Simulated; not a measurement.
Zr3O:
```yaml
crystal:
  lattice:
    - [2.82958, 1.63366, 5.21006]
    - [-2.82958, 1.63366, 5.21006]
    - [0.00000, -3.26732, 5.21006]
  atoms:
    - { symbol: Zr, position: [0.59104, 0.90896, 0.25000] }
    - { symbol: Zr, position: [0.40896, 0.09104, 0.75000] }
    - { symbol: Zr, position: [0.25000, 0.59104, 0.90896] }
    - { symbol: Zr, position: [0.75000, 0.40896, 0.09104] }
    - { symbol: Zr, position: [0.90896, 0.25000, 0.59104] }
    - { symbol: Zr, position: [0.09104, 0.75000, 0.40896] }
    - { symbol: O, position: [0.00000, 0.00000, 0.00000] }
    - { symbol: O, position: [0.50000, 0.50000, 0.50000] }
```

Relaxed with PBE. Special points in fractions of this cell's reciprocal vectors: Γ (0.000, 0.000, 0.000); T (0.500, 0.500, 0.500); H2 (0.768, 0.232, 0.500); H0 (0.500, -0.232, 0.232); L (0.500, 0.000, 0.000); S0 (0.366, -0.366, 0.000); S2 (0.634, 0.000, 0.366); F (0.500, 0.000, 0.500).

Question: List the band energies nearest the Fermi level at these points for PBE in a plane-wave PAW code.

Answer: In eV from the Fermi level; about four levels below and three above (degenerate sets whole), none deeper than 8.9 eV; points with the same levels are listed once.

```
k                                 below                above
--  -----------------------------------  -------------------
Γ               -0.25 -0.25 -0.16 -0.16       0.17 0.42 0.42
T   -1.17 -1.17 -1.17 -1.17 -0.11 -0.11  0.33 0.33 0.33 0.33
H2              -0.94 -0.94 -0.71 -0.71  0.37 0.37 1.09 1.09
L               -0.98 -0.98 -0.58 -0.58  0.75 0.75 1.07 1.07
S0              -1.32 -0.90 -0.70 -0.42       0.31 0.45 1.06
F               -0.93 -0.79 -0.28 -0.15       0.57 0.93 1.04
```

Space group R-3c. The first step of the workflow began from a Materials Project structure, measured or hypothetical; the Crystallography Open Database files this formula in space group No. 167, but the cells were not matched. Whether it is the stable phase at ambient conditions was not checked. Symmetry was held in the PBE relaxation; its stability against distortions is not shown here. The run is not spin-polarised. Scalar-relativistic: spin–orbit coupling is off unless named, which matters more the heavier the elements.

Potentials: the earlier of the program's two PAW sets.
